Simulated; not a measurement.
Given:

Se:
```
Se
1.0
    4.03691     0.00000     0.00000
   -2.01846     3.49607     0.00000
    0.00000     0.00000     5.12287
Se
3
Direct
  0.24875   0.00000   0.83333
  0.00000   0.24875   0.16667
  0.75125   0.75125   0.50000
```

This is the PBEsol-relaxed structure.

Q: All from the unnamed program at the PBEsol level (PAW), unless another level is named. Predict the smallest direct gap on the standard path.

A: 0.44 eV.

Q: What about the valence-band maximum?

A: on the L–H line, 79 % of the way from L.

Q: What about the conduction-band minimum?

A: at H (2 equivalent valleys).

Space group P3_121 (trigonal Se type). Symmetry was held in the PBEsol relaxation. A crystal of weakly bound chains computed without a dispersion correction: the cell and the soft elastic constants depend strongly on that. Scalar-relativistic: spin–orbit coupling is off unless named, which matters more the heavier the elements.

Potentials: the earlier of the program's two PAW sets. The files were generated under PBE; for other functionals the program regenerates the frozen cores, and for LDA and PBEsol the local potential too.
